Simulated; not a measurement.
Crystals of one structure type (zinc blende) and one family of elements, relaxed and computed with r²SCAN (plane waves, PAW).

```tsv
crystal	gap (eV)	electron conductivity mass (mₑ)
GaSb	0.42	0.023
InP	1.02	0.073
BP	1.41	?
GaN	2.17	0.17
BN	4.99	0.37
```

Fit a straight line to ln m* against ln E_g and predict the withheld value.

Least squares on the 4 shown rows: ln m* = 1.12 × ln E_g + (-2.719), with a scatter of 8 %. For BP this gives 0.097. The run itself gave 0.30, far outside the scatter. A mass that grows with the gap is expected for a conduction minimum at Γ, as in GaSb, InP and GaN, which have direct gaps. BP's gap is indirect: its electrons sit in a valley towards X, whose mass isn't set by the gap. BN is indirect too, so that it falls near the line is a coincidence.

All cells were relaxed under the symmetry of their starts (and spin orders); stability against distortions was not tested throughout. Scalar-relativistic: spin–orbit coupling is off unless named, which matters more the heavier the elements.

Potentials: the earlier of the program's two PAW sets.
